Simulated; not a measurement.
Co₃Ge₂ in space group P-6m2 (No. 187; Co on 2i, Co on 1b, Ge on 1a, Ge on 1d), plane-wave PAW r²SCAN, all energies at zero smearing, with the estimated change up to a 700 eV cutoff added, with one set of potentials and settings (totals compare only within such a set). Cell of 5 atoms (3 Co, 2 Ge): -24000.358 eV.

```
element                             reference phase  E (eV/atom)
-------  ------------------------------------------  -----------
Co       Fm-3m, 1 atoms in the cell, spin-polarised   -5131.5584
Ge                       Fd-3m, 2 atoms in the cell   -4302.9041
```

Formation energy per atom, worked out: (-24000.358 − 3×(-5131.5584) − 2×(-4302.9041))/5 = 0.025 eV/atom (2 kJ per mol of atoms), at 0 K, without zero-point energy or fitted corrections.

The first step of the workflow began from a Materials Project structure, measured or hypothetical; the Crystallography Open Database copy checked does not list it. Its standing as an ambient phase is unchecked. The r²SCAN relaxation kept the symmetry of its start; its stability against distortions is not shown here. Spin order of the final state: ferromagnetic, the only order run, not a proven ground state. Other orbital occupations within this spin state were not tried. The references are the lowest solids computed at this level, not always the standard phases.

Potentials: the later of the program's two PAW sets.
